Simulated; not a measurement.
Relaxed-ion elastic tensor of NbB (CsCl type, Pm-3m) in GPa (Voigt order), PBEsol in a plane-wave PAW code; density 7.40 g/cm³, 11.63 Å³ per atom.

```json
[
 {"": "1", "1": "66.1", "2": "319", "3": "319", "4": "0.0", "5": "0.0", "6": "0.0"},
 {"": "2", "1": "319", "2": "66.1", "3": "319", "4": "0.0", "5": "0.0", "6": "0.0"},
 {"": "3", "1": "319", "2": "319", "3": "66.1", "4": "0.0", "5": "0.0", "6": "0.0"},
 {"": "4", "1": "0.0", "2": "0.0", "3": "0.0", "4": "-84.4", "5": "0.0", "6": "0.0"},
 {"": "5", "1": "0.0", "2": "0.0", "3": "0.0", "4": "0.0", "5": "-84.4", "6": "0.0"},
 {"": "6", "1": "0.0", "2": "0.0", "3": "0.0", "4": "0.0", "5": "0.0", "6": "-84.4"}
]
```

Is the crystal mechanically stable?

No: the smallest eigenvalue of C is -253 GPa.

A made-up cell: these elements were put on the sites of a structure type; neither database checked (COD, Materials Project) lists it. COD files the formula under space group No. 63. Its standing as an ambient phase is unchecked. Symmetry was held in the PBEsol relaxation. At this level the phase is mechanically unstable. The run is not spin-polarised. As this level gives no gap, shear constants depend on the k-mesh and smearing (Fermi–Dirac, 0.1 eV here).

Potentials: the earlier of the program's two PAW sets. The files were generated under PBE; for other functionals the program regenerates the frozen cores, and for LDA and PBEsol the local potential too.
